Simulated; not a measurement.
MgSe (rock salt, Fm-3m), a = 5.4496 Å, b = 5.4496 Å, c = 5.4496 Å, α = 90.00°, β = 90.00°, γ = 90.00°; the cell used has 2 atoms.

Relaxed with PBEsol.

Task: Decompose the optical modes at the zone centre into irreducible representations, and say which are infrared and Raman allowed.

Result: Point group m-3m: Γ_opt = T1u. Infrared: T1u. Raman: none.

Task: Assign frequencies (DFPT, plane-wave PAW PBEsol; without the LO–TO term).

Result: T1u 189 cm⁻¹.

The cell was relaxed with PBEsol under the symmetry of its start; phonons on a q-mesh show no instability. The volume moved by -30 % from the start of the relaxation.

Potentials: the later of the program's two PAW sets.
